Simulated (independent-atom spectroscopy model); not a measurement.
Model calculation of the specular X-ray reflectivity by Parratt recursion with Névot-Croce roughness and Henke factors; no beam divergence or background; θ is the grazing angle of incidence, not 2θ. Photon energy 8047.8 eV (λ = 1.5406 Å).

Question: A film of InP lies on SrTiO₃ (density 5.12 g/cm³, roughness 0.8 nm). What thickness, density and surface roughness give this curve?

| θ (°) | log₁₀ R |
| --- | --- |
| 0.07 | -0.02 |
| 0.09 | -0.02 |
| 0.11 | -0.03 |
| 0.13 | -0.04 |
| 0.15 | -0.04 |
| 0.17 | -0.05 |
| 0.19 | -0.06 |
| 0.21 | -0.08 |
| 0.23 | -0.09 |
| 0.25 | -0.12 |
| 0.27 | -0.16 |
| 0.29 | -0.28 |
| 0.31 | -0.54 |
| 0.33 | -0.94 |
| 0.35 | -1.02 |
| 0.37 | -1.27 |
| 0.39 | -1.49 |
| 0.41 | -1.51 |
| 0.43 | -1.66 |
| 0.45 | -1.90 |
| 0.47 | -1.95 |
| 0.49 | -1.96 |
| 0.51 | -2.13 |
| 0.53 | -2.34 |
| 0.55 | -2.36 |
| 0.57 | -2.35 |
| 0.59 | -2.48 |
| 0.61 | -2.69 |
| 0.63 | -2.76 |
| 0.65 | -2.71 |
| 0.67 | -2.78 |
| 0.69 | -2.97 |
| 0.71 | -3.12 |
| 0.73 | -3.09 |
| 0.75 | -3.07 |
| 0.77 | -3.20 |
| 0.79 | -3.41 |
| 0.81 | -3.47 |
| 0.83 | -3.40 |
| 0.85 | -3.43 |
| 0.87 | -3.61 |
| 0.89 | -3.80 |
| 0.91 | -3.79 |
| 0.93 | -3.73 |
| 0.95 | -3.80 |
| 0.97 | -4.01 |
| 0.99 | -4.16 |
| 1.01 | -4.09 |
| 1.03 | -4.05 |
| 1.05 | -4.17 |
| 1.07 | -4.40 |
| 1.09 | -4.50 |
| 1.11 | -4.40 |
| 1.13 | -4.39 |
| 1.15 | -4.54 |
| 1.17 | -4.78 |
| 1.19 | -4.83 |
| 1.21 | -4.72 |
| 1.23 | -4.73 |
| 1.25 | -4.91 |

Answer: The curve was made with thickness 44.3 nm, density 4.73 g/cm³ and roughness 0.97 nm. In a fit the fringe spacing fixes the thickness, the fringe contrast the density (the film is lighter than the substrate, whose critical angle can dominate), and the decay at high angle the roughness. Three successive clear minima on this grid, from 0.99° to 1.19°, give λ/(2Δsin θ) ≈ 44 nm without a refraction correction.
